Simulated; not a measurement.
SrAg5 in space group P6/mmm (No. 191; Ag on 3g, Sr on 1a, Ag on 2c), PBE (plane waves, PAW), all energies at zero smearing, with the estimated change up to a 700 eV cutoff added, with one set of potentials and settings (totals compare only within such a set). Cell of 6 atoms (5 Ag, 1 Sr): -41498.180 eV.

```json
[
 {"element": "Ag", "reference phase": "R-3m, 3 atoms in the cell", "E (eV/atom)": "-7590.5531"},
 {"element": "Sr", "reference phase": "C2/m, 3 atoms in the cell", "E (eV/atom)": "-3544.2201"}
]
```

Formation energy per atom, worked out: (-41498.180 − 5×(-7590.5531) − 1×(-3544.2201))/6 = -0.199 eV/atom (-19 kJ per mol of atoms), at 0 K, without zero-point energy or fitted corrections.

The workflow started from an entry of the Crystallography Open Database (COD). Whether it is the stable phase at ambient conditions was not checked. Symmetry was held in the PBE relaxation; whether a distortion lowers the energy is not shown. No spin polarisation was allowed. The references are the lowest solids computed at this level, not always the standard phases.

Potentials: the later of the program's two PAW sets.
